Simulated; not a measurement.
## MgS (rock salt): frozen-phonon scan

MgS (rock salt)

```yaml
crystal:
  lattice:
    - [0.00000, 5.22972, 5.22972]
    - [2.61486, 0.00000, 2.61486]
    - [2.61486, 2.61486, 0.00000]
  atoms:
    - { symbol: Mg, position: [0.25000, 0.50000, 0.50000] }
    - { symbol: Mg, position: [0.75000, 0.50000, 0.50000] }
    - { symbol: S, position: [0.00000, 0.00000, 0.00000] }
    - { symbol: S, position: [0.50000, 0.00000, 0.00000] }
```

A phonon eigenvector at L = (0.5, 0.0, 0.0) is frozen into this cell: atom i moves by Q times the vector below, so Q is the largest atomic displacement, in Å. The cell is held. (q is in reciprocal vectors of the primitive cell; the cell shown is doubled to hold the pattern.)

```tsv
atom	x	y	z
Mg1	-0.577	0.577	0.577
Mg2	0.577	-0.577	-0.577
```

Atoms not listed stay in place.

All values below come from PBE (plane waves to 420 eV, PAW, scalar-relativistic). k mesh 11×11×11 (Γ-centred), Fermi-Dirac smearing 0.05 eV. E stands for the smeared free energy. Stress and pressure are positive under compression. MgS was relaxed with its symmetry unable to fall. The relaxation of MgS began in P3_121 and ended in this group. The zero of ΔE is the undisplaced structure.

| Q (Å) | ΔE (meV/cell) | P (GPa) | −dE/dQ from forces (eV/Å) |
|---|---|---|---|
| -0.280 | 875 | 2.40 | 6.182 |
| -0.233 | 610 | 1.67 | 5.188 |
| -0.187 | 391 | 1.07 | 4.173 |
| -0.140 | 220 | 0.61 | 3.142 |
| -0.093 | 98 | 0.27 | 2.100 |
| -0.047 | 25 | 0.07 | 1.052 |
| 0.000 | 0 | 0.00 | 0.000 |
| 0.047 | 25 | 0.07 | -1.052 |
| 0.093 | 98 | 0.27 | -2.100 |
| 0.140 | 220 | 0.61 | -3.142 |
| 0.187 | 391 | 1.07 | -4.173 |
| 0.233 | 610 | 1.67 | -5.188 |
| 0.280 | 875 | 2.40 | -6.182 |

Read from the data:

* **Energy at Q = 0.280 Å**: 875 meV/cell
* **Space group of the distorted cell**: R-3m (No. 166), lowered from Fm-3m
* **Symmetry of the curve**: even: the same for both signs
* **Shape of the curve**: a single well with its minimum at or next to zero displacement
* **Harmonic wavenumber from the curvature (finite differences)**: 355 cm⁻¹
* **Wavenumber by perturbation theory (DFPT, on another k mesh)**: 355 cm⁻¹

The 13 points together took very roughly 2.5 core-minutes.

(For displaced atoms, the force is minus the slope of the energy, and its curvature is a force constant, which sets phonon frequencies.)
